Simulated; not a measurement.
LaScO$_{3}$:
```
CELL_PARAMETERS angstrom
      5.70987     0.00000     0.00000
      0.00000     7.96110     0.00000
      0.00000     0.00000     5.59539
ATOMIC_POSITIONS crystal
  La 0.45430 0.25000 0.98869
  La 0.95430 0.25000 0.51131
  La 0.54570 0.75000 0.01131
  La 0.04570 0.75000 0.48869
  Sc 0.00000 0.00000 0.00000
  Sc 0.50000 0.50000 0.50000
  Sc 0.00000 0.50000 0.00000
  Sc 0.50000 0.00000 0.50000
  O  0.03224 0.25000 0.09849
  O  0.53224 0.25000 0.40151
  O  0.96776 0.75000 0.90151
  O  0.46776 0.75000 0.59849
  O  0.29559 0.55257 0.20462
  O  0.79559 0.94743 0.29538
  O  0.70441 0.05257 0.79538
  O  0.20441 0.44743 0.70462
  O  0.70441 0.44743 0.79538
  O  0.20441 0.05257 0.70462
  O  0.29559 0.94743 0.20462
  O  0.79559 0.55257 0.29538
```

This is the LDA-relaxed structure. Cartesian axes are those of the cell as given.

All from the unnamed program at the LDA level (PAW), unless another level is named. Predict the Born charges (a third of the trace).

La +4.20, Sc +4.07, O -2.78 to -2.74 e.

Next, the electronic dielectric constant ε∞ (DFPT)?

5.10 (xx), 4.99 (yy), 5.18 (zz).

Next, the static dielectric constant ε0 (ions relaxed, cell fixed)?

27.9 (xx), 30.3 (yy), 30.3 (zz).

Space group Pnma. Symmetry was held in the LDA relaxation; of distortions, only those at the zone centre were tested. The run is not spin-polarised. Spin–orbit coupling is left out wherever it is not named.

Potentials: the later of the program's two PAW sets.
